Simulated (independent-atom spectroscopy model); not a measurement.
**Microprobe k-ratios of Na₂LiNiF₆**

Material: Na₂LiNiF₆, density 3.233 g/cm³ (from a DFT-relaxed cell). Simulated microprobe data: single-scattering Monte Carlo (8000 tracks, Dirac elastic cross sections, Joy-Luo stopping), k-ratios against notional pure-element standards, absorption on the way out, no fluorescence or Coster-Kronig feeding. H to Be give no line. Absorption of lines under 1 keV comes from tables that are poor there, so their k-ratios are uncertain by tens of per cent; lines near an edge of the matrix are ill-defined too.

Beam 20 keV at normal incidence, take-off angle 40°.

| line | mass share (%) | k-ratio | k / mass fraction | escaping fraction | mean depth (nm) |
| --- | --- | --- | --- | --- | --- |
| Na Kα | 20.4 | 0.0479 | 0.23 | 0.17 | 1000 |
| Ni Kα | 26.0 | 0.237 | 0.91 | 0.99 | 720 |
| F Kα | 50.5 | 0.422 | 0.84 | 0.49 | 1000 |

Run: 0.58 s of CPU time on 1 thread of Intel(R) Xeon(R) Processor @ 2.60GHz (shared host), peak memory 0.87 GiB. The time includes the standards where they had not yet been cached.
